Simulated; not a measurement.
Problem. Each is relaxed and computed with plane-wave PAW r²SCAN. Which is the only one with a gap?
(A) Si2Ni, fluorite or antifluorite type
(B) NiI2, R-3m (Ni on 3a, I on 6c)
(C) Ni3Ge, Cu3Au type
(D) SiNi, Pnma (Ni on 4c, Si on 4c)

Solution. B, NiI2, R-3m (Ni on 3a, I on 6c). NiI2: gap 1.06 eV (indirect); SiNi: metal; Ni3Ge: metal; Si2Ni: metal. Spin orders computed, not proven ground states: NiI2, R-3m (Ni on 3a, I on 6c) ferromagnetic. Standing as an ambient phase not checked: NiI2, R-3m (Ni on 3a, I on 6c); Ni3Ge, Cu3Au type. Began spin-polarised and lost the moments: SiNi, Pnma (Ni on 4c, Si on 4c); Si2Ni, fluorite or antifluorite type. Weakly bound layers, chains or molecules computed without a dispersion correction, so cells and soft constants are ill determined: NiI2, R-3m (Ni on 3a, I on 6c). All cells were relaxed under the symmetry of their starts (and spin orders); stability against distortions was not tested throughout. Rows with no word on spin ran without spin polarisation. Spin–orbit coupling is left out wherever it is not named.

Potentials: the later of the program's two PAW sets.
